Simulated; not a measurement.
cyclopentadiene on a (001) slab of PtSe2 (P-3m1 (No. 164)), 3 planes, outer planes Se (top) and Se (bottom), 1 a cell of 49.3 Å², relaxed and still whole (its atoms last):

```xyz
23
Lattice="7.5434 0.0000 0.0000 -3.7717 6.5328 0.0000 0.0000 0.0000 22.5141" Properties=species:S:1:pos:R:3 pbc="T T T"
Se    1.8859    1.0888    8.0000
Se    0.0000    4.3552    8.0000
Se    5.6576    1.0888    8.0000
Se    3.7717    4.3552    8.0000
Pt    0.0003    0.0003    9.2921
Pt   -1.8855    3.2688    9.2861
Pt    3.7695    0.0002    9.2816
Pt    1.8856    3.2664    9.2931
Se   -0.0036    2.1802   10.5797
Se   -1.8793    5.4436   10.5597
Se    3.7741    2.1736   10.5778
Se    1.8778    5.4477   10.5755
C     6.3086    5.0669   13.9579
C     5.6136    6.3955   13.9023
C     4.2886    6.1906   13.6958
C     4.0332    4.7541   13.5921
C     5.2021    4.0801   13.7353
H     6.8191    4.9057   14.9243
H     7.0995    4.9820   13.1897
H     6.1176    7.3535   14.0092
H     3.5269    6.9629   13.5971
H     3.0549    4.3118   13.4101
H     5.3428    3.0024   13.6932
```

These are results of DFT PBE+D3(BJ), scalar-relativistic, plane waves, PAW, not measurements. Settings: cutoff 420 eV, Γ-centred mesh 3×3×1 on the computed 23-atom cell, Gaussian smearing of 0.10 eV; no spin polarisation. A dipole correction removes the field between periodic images along c.

It binds with 0.48 eV a molecule against the clean slab and the free molecule (no zero-point or thermal terms); its shortest contact is H–Se 3.03 Å. Take first-order desorption with no barrier to adsorption, no reaction on the face and an assumed prefactor of 10^13 s⁻¹.

**Question.** How long does a molecule stay at 400 K?

**Answer.** τ = ν⁻¹·exp(E/k_BT) with k_BT = 0.0345 eV: E/k_BT = 13.9, so τ ≈ 1×10^-7 s. At about one hit a site a second (10⁻⁶ mbar) the coverage is near τ × 1 s⁻¹, so a layer needs roughly 9×10^0 mbar.

**Question.** Where does its peak lie in a desorption experiment heated at 1 K/s?

**Answer.** The peak obeys E/(k_B·T_p²) = (ν/β)·exp(−E/k_BT_p). Solving gives T_p ≈ 176 K (E/k_BT_p = 31.6). An error of 0.1 eV in E moves it by about 37 K, and larger molecules have larger prefactors, which lowers it.

**Question.** Is this physisorption or chemisorption?

**Answer.** The tightest contact, C–Se 3.48 Å, is 1.77 times the sum of covalent radii, and deformation and lateral interaction add up to -0.03 eV; about 0.03 e cross the plane between them. This is physisorption.

Wall times, where recorded: PBE+D3(BJ) single point (3 runs, 11 to 23 atoms), 5.8 to 23 s each on 4 threads; PBE+D3(BJ) cell relaxation (3 atoms), 1.7 min on one thread; PBE+D3(BJ) relaxation (5 runs, 11 to 23 atoms), 22 s to 8.7 min each on 4 threads. They ran on various AMD EPYC, Arm Neoverse and Intel Xeon processors. Launch command of the longest: `dft run input.yaml --threads 4 --pin off --max-ram 10240MiB --backend cpu --events-out ev --progress --plain --runs-dir out`. Each time covers all that its run computed. The hosts were shared, so the times are rough. The program was a development build.
